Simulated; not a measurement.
AgI:
```
CELL_PARAMETERS angstrom
      0.00000     3.28824     3.28824
      3.28824     0.00000     3.28824
      3.28824     3.28824     0.00000
ATOMIC_POSITIONS crystal
  Ag 0.00000 0.00000 0.00000
  I  0.25000 0.25000 0.25000
```

The unnamed program at the r²SCAN level (PAW) gives a gap of 1.82 eV without spin–orbit coupling, maximum at Γ, minimum at Γ.

Problem. What happens when spin–orbit coupling is switched on?

Solution. The gap decreases by 0.22 eV, to 1.60 eV; maximum on the K–Γ line, 97 % of the way from K, minimum at Γ.

Problem. How large is the spin–orbit splitting of the valence top at Γ?

Solution. The fourfold level lies 0.61 eV above the split-off pair.

Space group F-43m (zinc blende). Symmetry was held in the r²SCAN relaxation; phonons on a q-mesh show no instability. The run is not spin-polarised.

Potentials: the later of the program's two PAW sets.
